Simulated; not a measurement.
The relaxed structure here is a generated cell of GaAs: the first start was made by a random draw of sites in a space group, and the end was not matched to a known phase here, so it may be hypothetical. Known forms of GaAs include space group No. 216.

A relaxed structure of GaAs. Method: PBE (plane waves to 420 eV, PAW, scalar-relativistic).

```cif
data_As4Ga4
_chemical_formula_sum 'As4 Ga4'
_space_group_name_H-M_alt 'P 1'
_space_group_IT_number 1
_cell_length_a 7.00922
_cell_length_b 7.00922
_cell_length_c 5.15181
_cell_angle_alpha 90.000
_cell_angle_beta 90.000
_cell_angle_gamma 132.354
loop_
_space_group_symop_operation_xyz
  'x, y, z'
loop_
_atom_site_label
_atom_site_type_symbol
_atom_site_fract_x
_atom_site_fract_y
_atom_site_fract_z
_atom_site_occupancy
As1 As 0.97549 0.02451 0.75000 1
As2 As 0.02451 0.97549 0.25000 1
As3 As 0.33483 0.66517 0.25000 1
As4 As 0.66517 0.33483 0.75000 1
Ga1 Ga 0.89963 0.54648 0.25000 1
Ga2 Ga 0.10037 0.45352 0.75000 1
Ga3 Ga 0.54648 0.89963 0.75000 1
Ga4 Ga 0.45352 0.10037 0.25000 1
```

Task: Determine the symmetry and give the standard cell with its independent sites.

Result: Space group Cmcm (No. 63); a = 5.6622 Å, b = 12.8241 Å, c = 5.1518 Å, α = β = γ = 90.00°

| atom | site | symmetry | x | y | z |
|---|---|---|---|---|---|
| As | 4c | m2m | 0.0000 | 0.0245 | 0.2500 |
| As | 4c | m2m | 0.0000 | 0.3348 | 0.2500 |
| Ga | 8g | ..m | 0.2769 | 0.1766 | 0.2500 |

Task: Give the shortest distances between elements (the closest pairs, up to four, under 3.6 Å).

Result: As–Ga 2.50 Å; Ga–Ga 2.53 Å; As–As 2.65 Å.

| Property | Result |
|---|---|
| Volume per atom | 23.38 Å³ |
| Band gap | no gap (metallic) |
| Density of states at the Fermi level | about 0.15 states/eV/atom (0.05 eV Fermi–Dirac broadening, 9×9×9 k-mesh) |

No spin polarisation in the result.

The run could not lose the symmetry of its start; a randomly shaken copy of 8 atoms returns to this structure.
